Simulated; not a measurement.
CdS (rock salt, space group No. 225) at seven volumes, DFT-HSE06 with PAW potentials, scaled uniformly. One row is withheld.

```tsv
V (Å³/atom)	P (GPa)
18.450	9.45
19.058	5.75
19.666	2.63
20.274	-0.01
20.883	-2.24
21.491	-4.13
22.099	?
```

Fit the shown pressures and predict the withheld one.

P = (3/2)B₀(x^(7/2) − x^(5/2))[1 + (3/4)(B′ − 4)(x − 1)] with x = (V₀/V)^(2/3). Least squares on the six rows gives V₀ = 20.272 Å³/atom, B₀ = 80.8 GPa, B′ = 4.58. At V = 22.099, x = 0.9441 and P = -5.73 GPa. The run itself gave -5.72 GPa.

Space group Fm-3m (rock salt). This is a known high-pressure phase of the composition, relaxed here at zero pressure and then scaled, all without temperature. Symmetry was held in the HSE06 relaxation; whether a distortion lowers the energy is not shown.

Potentials: the later of the program's two PAW sets.
